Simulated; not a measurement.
## TiCo: from a starting cell to a relaxed one

The start is a relaxed TiCo cell with one Ti and one Co atom exchanged in a cell of 4 atoms. Cell shape, volume and atoms are optimised at zero target pressure with PBEsol (plane waves to 420 eV, PAW, scalar-relativistic). The first steps use a coarse 6×11×11 k-mesh.

Starting cell:
```
CELL_PARAMETERS angstrom
      5.88108     0.00000     0.00000
      0.00000     2.94054     0.00000
      0.00000     0.00000     2.94054
ATOMIC_POSITIONS crystal
  Ti 0.00000 0.00000 0.00000
  Co 0.50000 0.00000 0.00000
  Ti 0.25000 0.50000 0.50000
  Co 0.75000 0.50000 0.50000
```
Spin-polarised start, with parallel moments on Co.

- Initial pressure: +3.5 GPa (positive: the cell is compressed)
- Largest initial force: 2.61 eV/Å, on Ti1, Ti3 (atoms numbered as listed)
- Energy released: 0.11 eV/atom
- Relative to the parent: It does not go back: it is caught in P4/nmm (No. 129), AFLOW prototype AB_tP4_129_c_c (B11, as in TiCu), 0.25 eV/atom above the parent
- Shortest distances (start → end): The closest pairs of elements (up to four, under 3.6 Å), start → end: Co–Ti 2.55 → 2.45 Å; Ti–Ti 2.55 → 2.80 Å; Co–Co 2.55 → 2.60 Å
- Band gap at the end: no gap (metallic)
- Moments at the end: net 0.50 μB/atom, ferromagnetic
- Optimiser moves: 8

It ends as:

```cif
data_Co2Ti2
_chemical_formula_sum 'Ti2 Co2'
_space_group_name_H-M_alt 'P4/nmm :1'
_space_group_IT_number 129
_space_group_name_Hall 'P 4ab 2ab -1ab'
_cell_length_a 3.00388
_cell_length_b 3.00388
_cell_length_c 5.77038
_cell_angle_alpha 90.000
_cell_angle_beta 90.000
_cell_angle_gamma 90.000
loop_
_space_group_symop_operation_xyz
  'x, y, z'
  '-y+1/2, x+1/2, z'
  '-x, -y, z'
  'y+1/2, -x+1/2, z'
  'x+1/2, -y+1/2, -z'
  '-y, -x, -z'
  '-x+1/2, y+1/2, -z'
  'y, x, -z'
  '-x+1/2, -y+1/2, -z'
  'y, -x, -z'
  'x+1/2, y+1/2, -z'
  '-y, x, -z'
  '-x, y, z'
  'y+1/2, x+1/2, z'
  'x, -y, z'
  '-y+1/2, -x+1/2, z'
loop_
_atom_site_label
_atom_site_type_symbol
_atom_site_symmetry_multiplicity
_atom_site_Wyckoff_symbol
_atom_site_fract_x
_atom_site_fract_y
_atom_site_fract_z
_atom_site_occupancy
Ti1 Ti 2 c 0.00000 0.50000 0.15794 1
Co1 Co 2 c 0.50000 0.00000 0.36952 1
```

Final values are on a 15×15×8 k-mesh of the relaxed cell. Spin state reached: ferromagnetic (net 0.50 μB/atom), from parallel starting moments; other spin orders were not run from this start.

The run could not lose the symmetry of its start.

The runs began from a structure in Materials Project; this end point is another cell, not compared with measured phases.
